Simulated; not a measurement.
MnCo (Pm-3m), the program, DFT, PBE, PAW with the program's default frozen-core files, scalar-relativistic.

Command: `dft run input.yaml --threads 2 --pin off --max-ram 4096MiB --backend cpu --events-out ev --progress --plain --runs-dir out`

```yaml
crystal:
  lattice:
    - [2.8536, 0.0, 0.0]
    - [0.0, 2.8536, 0.0]
    - [0.0, 0.0, 2.8536]
  atoms:
    - { symbol: Mn, position: [0.0, 0.0, 0.0], spin: 2.8, spin_axis: [0.0, 0.0, 1.0] }
    - { symbol: Co, position: [0.5, 0.5, 0.5], spin: 1.3, spin_axis: [0.70710678, 0.0, -0.70710678] }
magnetization:
  noncollinear: true
  spin_locking: { lock_directions: true }
kpoints:
  mp_grid: { grid: [13, 13, 13] }
scf:
  occupations: { method: fermi_dirac, width: 0.1 }
  max_iter: 150
  lower_state_search: "off"
hamiltonian:
  xc: pbe
  pseudopotentials: { kind: paw }
output:
  eigenvalues: false
```

Question: How does this run end?

Answer: The run did not converge.
```
settings of this run that can trade accuracy for cost: output.eigenvalues: false. Do not mix this run's numbers with those of runs without the same settings; the input reference describes each key
Engine: dft
Pseudopotentials: kind: paw
Pseudopotential: Mn, paw, valence charge 15, recommended cutoff 420 eV (normal), Mn.paw
Pseudopotential: Co, paw, valence charge 17, recommended cutoff 420 eV (normal), Co.paw
Functional definition: PBE
  parameter kappa = 0.804
  parameter beta = 0.06672455060314922
  exchange = pbe_x(kappa = kappa, mu = beta*pi^2/3)
  correlation = pbe_c(beta = beta)
Crystal: 2 atoms, lattice volume = 23.237 Å³
Basis set: ecut = 420 eV, 461 PW (Γ)
Bands: 40, of which v1, the nominal top of the filled ones, is band 32 counted from 1 (31 counted from 0)
Symmetry: 48 space group operations + 48 with time reversal
Moments: of one size on atoms that these operations exchange, one fixing the others by the rotation that the starting moments gave each, and all in one plane where the starting moments lie in one or along one axis (crystal.symmetry.detect: false holds none)
k-points: 84 of 2197
Non-local potential: Mn, projectors of the file, l = 0: 3, l = 1: 2, l = 2: 3, l = 3: 1
Non-local potential: Co, projectors of the file, l = 0: 3, l = 1: 2, l = 2: 3, l = 3: 1
PAW form: soft (Blöchl's): semilocal exchange-correlation on the pseudo side does not see the compensation charge
PAW one-centre angular grid: Mn, 590 points (default); XC on 64 Gauss nodes
PAW one-centre angular grid: Co, 590 points (default); XC on 64 Gauss nodes
Initial density: superposition of atomic densities (chi_scale 0.1, normalization cell)
Starting moments: Σ|m| = 4.1 μB on 2 of 2 sites
Initial wavefunctions: pseudopotential atomic-orbital guess
Functional: x = pbe(κ = 0.804, μ = 0.2195149727645171), c = pbe(β = 0.06672455060314922)
SCF iter   1: F=-9019.008978 eV  HF=-9024.628561 eV  |F-HF|=5.62e0  |Δ(HF+E_count)|=         —  Δρ=1.60e-1  dr2=6.28e0  dr2_m=8.20e-1  ethr=3.10e-3  |M|=2.35e0 ∫|m|=3.23e0 μB  |m|>n=0.0e0 m-floor=0.0e0 τ_xc=2.1e-2 mc-row=0.0e0  β_m=0.30  ⟨swp⟩=3.8  Hψ=10017  notcnv=0
preconditioner: auto → none  [metal: Δε(μ)=0.007 eV  Ē_g=4.525 eV  σ=0.100 eV  W_gap=0.02  n_scr=6 (ndim 8)  ℏωp=30.8 eV  f_vac=0.000  D(μ)=4.24/eV (n_scr^D=80)]
SCF iter   2: F=-8852.536385 eV  HF=-9032.594231 eV  |F-HF|=1.80e2  |Δ(HF+E_count)|=    7.97e0  Δρ=9.57e-1  dr2=1.95e2  dr2_m=3.81e0  ethr=3.10e-3  |M|=8.11e-1 ∫|m|=1.99e0 μB  |m|>n=0.0e0 m-floor=0.0e0 τ_xc=2.1e-2 mc-row=0.0e0  β_m=0.09  ⟨swp⟩=3.9  Hψ=7895  notcnv=0  recentre
SCF iter   3: F=-9021.816674 eV  HF=-9024.478974 eV  |F-HF|=2.66e0  |Δ(HF+E_count)|=    8.12e0  Δρ=1.10e-1  dr2=3.05e0  dr2_m=5.47e-1  ethr=3.10e-3  |M|=2.42e0 ∫|m|=3.36e0 μB  |m|>n=0.0e0 m-floor=0.0e0 τ_xc=2.2e-2 mc-row=0.0e0  β_m=0.07  ⟨swp⟩=3.8  Hψ=7751  notcnv=0
SCF iter   4: F=-9024.399338 eV  HF=-9024.381688 eV  |F-HF|=1.77e-2  |Δ(HF+E_count)|=   9.73e-2  Δρ=6.40e-2  dr2=1.34e-1  dr2_m=2.56e-1  ethr=3.10e-3  |M|=2.43e0 ∫|m|=3.56e0 μB  |m|>n=0.0e0 m-floor=0.0e0 τ_xc=2.4e-2 mc-row=0.0e0  β_m=0.40  ⟨swp⟩=2.0  Hψ=4418  notcnv=0
SCF iter   5: F=-9023.939276 eV  HF=-9024.498053 eV  |F-HF|=5.59e-1  |Δ(HF+E_count)|=   1.16e-1  Δρ=6.35e-2  dr2=6.92e-1  dr2_m=3.22e-1  ethr=4.19e-4  |M|=2.67e0 ∫|m|=3.61e0 μB  |m|>n=0.0e0 m-floor=0.0e0 τ_xc=2.3e-2 mc-row=0.0e0  β_m=0.28  ⟨swp⟩=2.1  Hψ=5305  notcnv=0
SCF iter   6: F=-9024.480762 eV  HF=-9024.533591 eV  |F-HF|=5.28e-2  |Δ(HF+E_count)|=   3.55e-2  Δρ=6.60e-2  dr2=1.11e-1  dr2_m=2.53e-1  ethr=4.19e-4  |M|=2.93e0 ∫|m|=3.79e0 μB  |m|>n=0.0e0 m-floor=0.0e0 τ_xc=2.6e-2 mc-row=0.0e0  β_m=0.23  ⟨swp⟩=2.0  Hψ=4598  notcnv=0
SCF iter   7: F=-9024.567231 eV  HF=-9024.580154 eV  |F-HF|=1.29e-2  |Δ(HF+E_count)|=   4.66e-2  Δρ=4.66e-2  dr2=4.97e-2  dr2_m=1.91e-1  ethr=3.46e-4  |M|=3.09e0 ∫|m|=3.87e0 μB  |m|>n=0.0e0 m-floor=0.0e0 τ_xc=2.4e-2 mc-row=0.0e0  β_m=0.40  ⟨swp⟩=2.0  Hψ=5481  notcnv=0
[...]
Constraint outer step 1 at iter 75: max|Δm| = 1.19e-1 μB  λ_eff = 1.000 eV/μB²  [c0 t5: forced δμ = +2.383e-1 eV/μB]
[...]
Constraint outer step 2 at iter 113: max|Δm| = 1.19e-2 μB  λ_eff = 1.000 eV/μB²  [c0 t5: forced δμ = -2.389e-2 eV/μB]
[...]
Constraint outer step 3 at iter 132: max|Δm| = 1.49e-1 μB  λ_eff = 1.000 eV/μB²  [c0 t3: forced δμ = -2.988e-1 eV/μB]
[...]
Constraint outer step 4 at iter 141: max|Δm| = 5.41e-2 μB  λ_eff = 1.000 eV/μB²  [c0 t3: forced δμ = +1.082e-1 eV/μB]
[...]
SCF iter 144: F=-9024.591783 eV  HF=-9024.678029 eV  |F-HF|=8.62e-2  |Δ(HF+E_count)|=   2.81e-2  Δρ=2.16e-2  dr2=9.50e-2  dr2_m=1.27e-2  ethr=1.74e-6  |M|=3.24e0 ∫|m|=3.53e0 μB  |m|>n=0.0e0 m-floor=0.0e0 τ_xc=1.9e-3 mc-row=0.0e0  β_m=0.22  ⟨swp⟩=3.0  Hψ=7742  notcnv=0
SCF iter 145: F=-9024.667397 eV  HF=-9024.667225 eV  |F-HF|=1.72e-4  |Δ(HF+E_count)|=   1.08e-2  Δρ=3.44e-3  dr2=4.58e-5  dr2_m=7.72e-4  ethr=1.74e-6  |M|=3.26e0 ∫|m|=3.53e0 μB  |m|>n=0.0e0 m-floor=0.0e0 τ_xc=1.7e-3 mc-row=0.0e0  β_m=0.44  ⟨swp⟩=2.6  Hψ=6774  notcnv=0
SCF iter 146: F=-9024.667876 eV  HF=-9024.668190 eV  |F-HF|=3.14e-4  |Δ(HF+E_count)|=   9.65e-4  Δρ=1.84e-3  dr2=4.14e-4  dr2_m=2.55e-4  ethr=1.43e-7  |M|=3.26e0 ∫|m|=3.53e0 μB  |m|>n=0.0e0 m-floor=0.0e0 τ_xc=1.2e-3 mc-row=0.0e0  ⟨swp⟩=2.0  Hψ=5000  notcnv=0
Constraint outer step 5 at iter 146: max|Δm| = 1.26e-2 μB  λ_eff = 1.000 eV/μB²  [c0 t3: gradient δμ = -2.524e-2 eV/μB]
Mixer restart at iter 146: flushing history
SCF iter 147: F=-9024.670833 eV  HF=-9024.669569 eV  |F-HF|=1.26e-3  |Δ(HF+E_count)|=         —  Δρ=1.42e-2  dr2=5.79e-4  dr2_m=1.39e-2  ethr=1.43e-7  |M|=3.23e0 ∫|m|=3.54e0 μB  |m|>n=0.0e0 m-floor=0.0e0 τ_xc=2.4e-3 mc-row=0.0e0  β_m=0.44  ⟨swp⟩=2.4  Hψ=5097  notcnv=0
SCF iter 148: F=-9024.635470 eV  HF=-9024.664886 eV  |F-HF|=2.94e-2  |Δ(HF+E_count)|=   4.68e-3  Δρ=1.28e-2  dr2=3.32e-2  dr2_m=1.03e-2  ethr=1.81e-6  |M|=3.29e0 ∫|m|=3.55e0 μB  |m|>n=0.0e0 m-floor=0.0e0 τ_xc=2.3e-3 mc-row=0.0e0  β_m=0.33  ⟨swp⟩=1.0  Hψ=9887  notcnv=0  recentre
SCF iter 149: F=-9024.556706 eV  HF=-9024.670466 eV  |F-HF|=1.14e-1  |Δ(HF+E_count)|=   5.58e-3  Δρ=2.46e-2  dr2=1.23e-1  dr2_m=1.80e-4  ethr=1.81e-6  |M|=3.23e0 ∫|m|=3.52e0 μB  |m|>n=0.0e0 m-floor=0.0e0 τ_xc=6.9e-4 mc-row=0.0e0  β_m=0.20  ⟨swp⟩=1.2  Hψ=11092  notcnv=0
SCF iter 150: F=-9024.664785 eV  HF=-9024.664773 eV  |F-HF|=1.25e-5  |Δ(HF+E_count)|=   5.69e-3  Δρ=1.35e-3  dr2=1.75e-5  dr2_m=1.03e-4  ethr=1.81e-6  |M|=3.26e0 ∫|m|=3.53e0 μB  |m|>n=0.0e0 m-floor=0.0e0 τ_xc=6.4e-4 mc-row=0.0e0  β_m=0.60  ⟨swp⟩=1.1  Hψ=10652  notcnv=0
Error: did not converge after 150 iterations: magnetization_residual = 1.03e-4 (threshold 1.00e-7), which is the rows' dr2_mag_ev, or where dr2_mag_rotation_gated is false that less dr2_mag_rotation_ev, the part that one rigid rotation of the whole field explains, under the density mixer `msr1`, which `scf.mixing.algorithm: auto` chose by the deck's other keys (type `scf.mixing.algorithm: msr1` to …
```

Cost: the run behind this (2 atoms in its input) lasted 2.4 min of wall time on 2 threads of Arm Neoverse V2, with a peak memory of 0.37 GiB. The host was shared, and the program was a development build.
